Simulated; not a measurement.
A run. Input:

Input:
```yaml
crystal:
  lattice:
    - [3.7844928201, 0.0, 0.0]
    - [0.0, 3.7844928201, 0.0]
    - [0.0, 0.0, 3.7844928201]
  atoms:
    - { symbol: Si, position: [0.5, 0.5, 0.5] }
    - { symbol: Si, position: [0.0, 0.0, 0.0] }
    - { symbol: O, position: [0.25, 0.25, 0.25] }
    - { symbol: O, position: [0.25, 0.75, 0.75] }
    - { symbol: O, position: [0.75, 0.75, 0.25] }
    - { symbol: O, position: [0.75, 0.25, 0.75] }
kpoints:
  mp_grid: { grid: [7, 7, 7] }
basis: { xc_grid: 2 }
hamiltonian:
  xc: pbesol
  pseudopotentials: { paw: { folder: ./paw }, kind: paw }
scf:
  occupations: { method: gaussian, width: 0.01 }
relax:
  f_tol: 0.002
  max_steps: 60
  cell: { stress_tol: 0.03 }
output: { eigenvalues: true }
```

Output (shortened):

```
Pseudopotential: Si, paw, valence charge 4
Pseudopotential: O, paw, valence charge 6
Functional definition: PBEsol
Crystal: 6 atoms, lattice volume = 54.203 Å³
Basis set: ecut = 420 eV, 1021 PW (Γ), exchange–correlation on 54×54×54 points (8 copies of the dense FFT grid, shifted against one another)
Bands: 22, of which v1, the nominal top of the filled ones, is band 16 counted from 1 (15 counted from 0)
Symmetry: 48 space group operations
Space group: Pn-3m (ITA 224), of the structure as read, at distance tolerance 3.8e-5 Å
k-points: 20 of 343
SCF iter   1: F=—  HF=-3494.100217 eV  |F-HF|=—  |Δ(HF+E_count)|=         —  Δρ=1.42e-1  dr2=9.71e0  ethr=3.10e-3  ⟨swp⟩=6.2  Hψ=2454  notcnv=0
preconditioner: auto → Resta (q_TF=auto, 2.499 Å⁻¹)
SCF iter   2: F=—  HF=-3491.432432 eV  |F-HF|=—  |Δ(HF+E_count)|=    2.67e0  Δρ=4.67e-2  dr2=5.51e-1  ethr=3.10e-3  ⟨swp⟩=2.9  Hψ=1071  notcnv=0  defer=36
SCF iter   3: F=—  HF=-3491.367290 eV  |F-HF|=—  |Δ(HF+E_count)|=   6.51e-2  Δρ=2.33e-2  dr2=1.39e-1  ethr=1.72e-3  ⟨swp⟩=2.0  Hψ=447  notcnv=0  defer=36
SCF iter   4: F=—  HF=-3491.358395 eV  |F-HF|=—  |Δ(HF+E_count)|=   8.90e-3  Δρ=1.37e-3  dr2=6.31e-4  ethr=4.33e-4  ⟨swp⟩=2.0  Hψ=488  notcnv=0  defer=36
SCF iter   5: F=—  HF=-3491.359110 eV  |F-HF|=—  |Δ(HF+E_count)|=   7.15e-4  Δρ=4.02e-4  dr2=6.20e-5  ethr=1.97e-6  ⟨swp⟩=2.5  Hψ=804  notcnv=0  defer=36
SCF iter   6: F=—  HF=-3491.359120 eV  |F-HF|=—  |Δ(HF+E_count)|=   1.02e-5  Δρ=4.77e-5  dr2=9.04e-7  ethr=1.94e-7  ⟨swp⟩=2.1  Hψ=679  notcnv=0  defer=36
SCF iter   7: F=-3491.359121 eV  HF=-3491.359121 eV  |F-HF|=3.41e-8  |Δ(HF+E_count)|=   2.30e-7  Δρ=1.04e-5  dr2=5.40e-8  ethr=3.13e-10  ⟨swp⟩=11.3  Hψ=2468  notcnv=0
SCF 1 converged in 7 iterations: F = -3491.359121 eV  dr2 = 5.40e-8
relax step   1: F+E_penalty+E_count = -3491.35912060 eV  Δ(F+E_penalty+E_count) = +0.000e0 eV  max|allowed force component| = 9.252e-18 eV/Å  Δτ_max = 0.0000 Å  P = -0.005 GPa  Ω = 54.203 Å³  (7 SCF iters, dr2 threshold 1.00e-7 eV, accepted)
Crystal: 6 atoms, lattice volume = 54.203 Å³
iter 1 solved again at ethr=1.31e-7 eV; its pass at ethr=3.10e-3 eV (dr2=4.20e-5 eV) is discarded
SCF iter   1: F=—  HF=-3491.359120 eV  |F-HF|=—  |Δ(HF+E_count)|=         —  Δρ=1.08e-5  dr2=5.85e-8  ethr=1.31e-7  ⟨swp⟩=3.1  Hψ=3836  notcnv=0
preconditioner: auto → Resta (q_TF=auto, 2.499 Å⁻¹)
SCF iter   2: F=—  HF=-3491.359121 eV  |F-HF|=—  |Δ(HF+E_count)|=   1.71e-7  Δρ=4.52e-6  dr2=6.98e-9  ethr=1.83e-10  ⟨swp⟩=2.5  Hψ=819  notcnv=0
SCF iter   3: F=—  HF=-3491.359121 eV  |F-HF|=—  |Δ(HF+E_count)|=  1.22e-10  Δρ=2.22e-6  dr2=1.87e-9  ethr=2.18e-11  ⟨swp⟩=1.8  Hψ=611  notcnv=0
SCF iter   4: F=-3491.359121 eV  HF=-3491.359121 eV  |F-HF|=3.18e-12  |Δ(HF+E_count)|=  9.28e-11  Δρ=1.72e-7  dr2=6.80e-12  ethr=1.00e-12  ⟨swp⟩=5.0  Hψ=2394  notcnv=0
SCF 2 converged in 4 iterations: F = -3491.359121 eV  dr2 = 6.80e-12
relax step   2: F+E_penalty+E_count = -3491.35912062 eV  Δ(F+E_penalty+E_count) = -2.266e-8 eV  max|allowed force component| = 7.710e-18 eV/Å  Δτ_max = 0.0000 Å  P = -0.005 GPa  Ω = 54.203 Å³  stress off target by 4.68e-3 GPa  SCF on the basis re-selected at …
basis re-selected at this cell: Δ(F+E_penalty+E_count) = -2.266e-8 eV, ΔP =  0.000 GPa vs the last step
the relaxation is at rest under the 48 symmetry operations that the run kept from its start: a minimum is not shown …
SCF converged after 4 iterations
Stability not checked: this state was not tested for a lower state beside it, because too few of the mixer's solves of this state at the end of the SCF gave a …
Free energy (F): -3491.359121 eV
Harris-Foulkes:  -3491.359121 eV  (|F-HF|=3.18e-12)
Internal energy: -3491.359121 eV  (E = F + TS)
E sigma→0 (E₀):  -3491.359121 eV
Fermi energy:    9.601329 eV
--- Per-component energies (eV) ---
  E_band       = -3.672064
  E_kinetic    = 776.785738
  E_local      = -1356.289062  (includes V_loc(G=0)·N_el)
  E_nonlocal   = 254.177549
  E_hartree    = 483.282635
  E_xc         = -397.218383
  E_vxc        = -462.290906  (∫ρ·V_xc dr)
  E_paw        = -1628.253812  (= ΣΔE_a)
  E_vpaw       = -182.624120  (= ΣTr[D̂ρ^β])
  E_aug_tail   = 0.003431  (compensation charges beyond the density's cutoff)
  E_ewald      = -1624.051491
  E_core_change = 0.204273  (= ΣΔE_core)
  E_smearing   =  0.000000  (= −TS)
  E_closure    =  0.000000  (closes the sum)
  Σ components = -3491.359121   (vs F -3491.359121, Δ=0.00e0)
  [band-id]    e_kinetic+e_local+e_nonlocal+2·e_hartree+e_vxc+e_vpaw+e_augmentation_tail = -3.672098   (vs E_band -3.672064, Δ=-3.43e-5)
--- Forces (eV/Å), atoms counted from 1 ---
  atom   1  Si     0.00000000     0.00000000     0.00000000
  atom   2  Si     0.00000000     0.00000000     0.00000000
  atom   3  O      0.00000000     0.00000000     0.00000000
  atom   4  O      0.00000000     0.00000000     0.00000000
  atom   5  O      0.00000000     0.00000000     0.00000000
  atom   6  O      0.00000000     0.00000000     0.00000000
  max |Σ_I F_I| component: 9.25e-18 eV/Å
--- Stress (GPa, compression-positive) ---
       -0.004676       0.000000       0.000000
        0.000000      -0.004676       0.000000
        0.000000       0.000000      -0.004676
  P = ⅓ Tr σ = -0.0047 GPa (-0.047 kbar)
--- Band table (eV; the first three rows and the last of 20) ---
  k-point 0: bands = ["-13.1397", "-10.1226", "-10.1226", "-10.1226", "-2.8812", "1.4705", "1.4705", "1.4705", "2.5227", "2.5227", "6.1860", "6.1860", "6.1860", "6.7005", "6.7005", "6.7005", "11.9866", "12.5925", "12.5925", "12.5925", "19.6341", "19.6341"]
  k-point 1: bands = ["-13.0242", "-10.3279", "-10.1129", "-10.1129", "-2.6674", "1.2106", "1.4434", "1.4434", "2.6591", "2.6614", "5.9309", "6.0724", "6.0724", "6.3212", "6.6221", "6.6221", "12.4706", "12.9068", "13.0692", "13.0692", "19.7263", "19.9245"]
  k-point 2: bands = ["-12.6883", "-10.8537", "-10.0910", "-10.0910", "-2.0914", "0.5310", "1.3775", "1.3775", "3.0579", "3.0682", "5.2807", "5.4793", "5.8893", "5.8893", "6.4306", "6.4306", "13.5340", "13.7111", "14.2143", "14.2143", "19.8619", "20.6327"]
  k-point 19: bands = ["-11.4171", "-10.7593", "-10.6165", "-10.6165", "-3.4174", "0.0672", "0.0672", "0.0713", "3.7056", "3.8403", "3.8403", "6.4871", "6.4871", "7.1258", "7.1258", "7.2160", "14.1506", "16.8391", "17.0586", "17.0586", "18.9301", "19.2238"]
--- Relaxed structure (1 steps of the walk, 1 accepted, 1 SCFs on fresh bases) ---
  F+E_penalty+E_count = -3491.35912062 eV   max|allowed force component| = 7.710e-18 eV/Å   (the final SCF, on the basis selected at the relaxed cell)
  cell:  # Å, volume = 54.2030 Å³
    - [3.7844928201, 0.0, 0.0]
    - [0.0, 3.7844928201, 0.0]
    - [0.0, 0.0, 3.7844928201]
  atoms:
    - { symbol: Si, position: [0.5, 0.5, 0.5] }
    - { symbol: Si, position: [0.0, 0.0, 0.0] }
    - { symbol: O, position: [0.25, 0.25, 0.25] }
    - { symbol: O, position: [0.25, 0.75, 0.75] }
    - { symbol: O, position: [0.75, 0.75, 0.25] }
    - { symbol: O, position: [0.75, 0.25, 0.75] }
```

Cost: about 2.7 core-seconds (a rough figure) on shared cores.

The workflow started from a Materials Project entry (that database holds measured and hypothetical structures alike); the Crystallography Open Database copy checked does not list it. It is not the phase usual at ambient conditions (quartz, space group No. 152 or 154). The PBEsol relaxation kept the symmetry of its start; whether a distortion lowers the energy is not shown.

Potentials: the earlier of the program's two PAW sets. The files were generated under PBE; for other functionals the program regenerates the frozen cores, and for LDA and PBEsol the local potential too.

The program is a plane-wave DFT code.
